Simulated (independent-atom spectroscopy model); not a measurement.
# LaMn₂Ni₃: X-ray fluorescence

Material: LaMn₂Ni₃, density 7.554 g/cm³ (from a DFT-relaxed cell). Calculated with the Sherman equation for a thick sample under monochromatic light: primary fluorescence only, ideal detector. Only a fixed set of main lines is modelled (Kα, Kβ; from Sc Lℓ, Lη, Lα, Lβ1-4,6,15, Lγ1-3; from Gd Mα and Mβ, which are rough), and Siegbahn partners within 80 eV are merged at their weighted mean. Lines under 1 keV or 0.3 % are left out.

Conditions: 8.048 keV photons, incidence 30°, take-off 60° from the surface.

```
energy (keV)  assignment  relative intensity  depth (μm)
       4.121       La Lℓ                0.98         1.7
       4.529       La Lη                0.42         1.9
       4.649    La Lα1,2                29.0         2.0
       5.042      La Lβ1                17.1         2.1
       5.062      La Lβ4                 2.1         2.1
       5.143      La Lβ3                 3.3         2.2
       5.384   La Lβ2,15                 5.4         2.3
       5.792      La Lγ1                 2.6         1.9
       5.895    Mn Kα1,2               100.0         1.8
       6.069    La Lγ2,3                 1.1         1.9
       6.490    Mn Kβ1,3                14.2         1.9
```

The depth is the 1/e sampling depth of each line in this geometry.

No peak is listed for Ni: its lines are not excited, lie outside the range or fall under the cut.
